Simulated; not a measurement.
What does the program print for the nuclei with this input?

The cell is a computed structure from the Materials Project (it need not be an observed phase), atoms as given.

```yaml
crystal:
  lattice:
    - [-3.751284437, 3.8258078949, 5.3433427056]
    - [3.751284437, -3.8258078949, 5.3433427056]
    - [3.751284437, 3.8258078949, -5.3433427056]
  atoms:
    - { symbol: "Y", position: [0.0, 0.5, 0.5] }
    - { symbol: "Y", position: [0.5, 0.5, 0.0] }
    - { symbol: Mg, position: [0.373701, 0.123701, 0.25] }
    - { symbol: Mg, position: [0.626299, 0.876299, 0.75] }
    - { symbol: Cr, position: [0.0, 0.0, 0.5], spin: 3.0 }
    - { symbol: Cr, position: [0.0, 0.5, 0.0], spin: 3.0 }
    - { symbol: S, position: [0.211098, 0.245574, 0.965524] }
    - { symbol: S, position: [0.770619, 0.270641, 2.2e-05] }
    - { symbol: S, position: [0.770619, 0.770597, 0.499978] }
    - { symbol: S, position: [0.21995, 0.754426, 0.465524] }
    - { symbol: S, position: [0.229381, 0.229403, 0.500022] }
    - { symbol: S, position: [0.78005, 0.245574, 0.534476] }
    - { symbol: S, position: [0.788902, 0.754426, 0.034476] }
    - { symbol: S, position: [0.229381, 0.729359, 0.999978] }
magnetization:
  spin_polarized: true
kpoints:
  mp_grid: { grid: [5, 5, 5] }
scf:
  occupations: { method: fermi_dirac, width: 0.02 }
hamiltonian:
  xc: pbe
  pseudopotentials: { kind: paw }
output:
  forces: true
  stress: true
  populations: true
  efg:
    quadrupole_moments_barn: { Mg: 0.1994, Cr: -0.15, S: -0.0694 }
    contact_densities: true
```

```sh
dft run input.yaml --threads 1 --pin off --max-ram 3072MiB --backend cpu --events-out ev --progress --plain --runs-dir out
```

Of the output, the block on the nuclei alone is shown; the set-up, the SCF iterations, energies, forces and stress are cut. One atom of each set with nearly equal values is shown.

```
--- PAW observables at the nuclei: V_zz in 10²¹ V/m², potentials from the cell's mean, atoms counted from 1 ---
  atom   1  Y  V_zz =    +3.906441   η = 0.3234   by run symmetry: allowed
            electrostatic potential = -5711.830362 V   contact ρ = 443894.105546 e/Å³   contact ρ_s (e/Å³): all electrons +0.864935, valence +0.863116
  atom   3  Mg V_zz =    +0.173235   η = 0.3571   by run symmetry: allowed   C_q = +0.8352 MHz
            electrostatic potential = -1100.959923 V   contact ρ = 7797.772539 e/Å³   contact ρ_s (e/Å³): all electrons +0.136432, valence +0.135683
  atom   5  Cr V_zz =    -1.696991   η = 0.2826   by run symmetry: allowed   C_q = +6.1550 MHz
            electrostatic potential = -2854.808965 V   contact ρ = 76318.142934 e/Å³   contact ρ_s (e/Å³): all electrons -1.606969, valence +3.746651
  atom   7  S  V_zz =    -7.725998   η = 0.0204   by run symmetry: allowed   C_q = +12.9649 MHz
            electrostatic potential = -1633.045547 V   contact ρ = 19765.597591 e/Å³   contact ρ_s (e/Å³): all electrons -0.243082, valence -0.249980
  atom   8  S  V_zz =    +6.737110   η = 0.4599   by run symmetry: allowed   C_q = -11.3054 MHz
            electrostatic potential = -1633.432351 V   contact ρ = 19764.528055 e/Å³   contact ρ_s (e/Å³): all electrons -0.097078, valence -0.097598
```

Hardware: 1 thread of Intel Xeon Platinum 8259CL CPU @ 2.50GHz (Skylake/Cascade Lake) (x86_64; 16 cores open to the job, memory cap 3.0 GiB, no GPU), a shared host with a load of 0.4 a core. Wall time 2.1 min, CPU time 2.1 min, peak memory 1.3 GiB.

Without spin–orbit coupling (the program notes it for Y) the gradients can shift by some per cent, and by up to a factor of two, as the program warns. With a gap of 0.8 eV on this mesh, small gradients can still move by 0.1 × 10²¹ V/m² or more as the k-mesh gets denser. All moments are parallel here, as the start or the cell imposes; many such compounds order antiparallel, where fields and spin densities carried over to other atoms largely cancel. The magnetic order is the one that the run reached from its start moments, not necessarily the measured one.
